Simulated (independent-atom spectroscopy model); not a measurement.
# Microprobe k-ratios of CrClO

Material: CrClO, density 3.503 g/cm³ (from a DFT-relaxed cell). Simulated microprobe data: single-scattering Monte Carlo (8000 tracks, Dirac elastic cross sections, Joy-Luo stopping), k-ratios against notional pure-element standards, absorption on the way out, no fluorescence or Coster-Kronig feeding. H to Be give no line. Absorption of lines under 1 keV comes from tables that are poor there, so their k-ratios are uncertain by tens of per cent; lines near an edge of the matrix are ill-defined too.

Beam 20 keV at normal incidence, take-off angle 40°.

```
 line  mass share (%)  k-ratio  k / mass fraction  escaping fraction  mean depth (nm)
Cr Kα            50.3    0.460               0.92               0.94              720
Cl Kα            34.3    0.313               0.91               0.83              820
 O Kα            15.5   0.0500               0.32               0.15              920
```

Run: 1.0 s of CPU time on 1 thread of Intel(R) Xeon(R) Processor @ 2.60GHz (shared host), peak memory 0.87 GiB. The time includes the standards where they had not yet been cached.
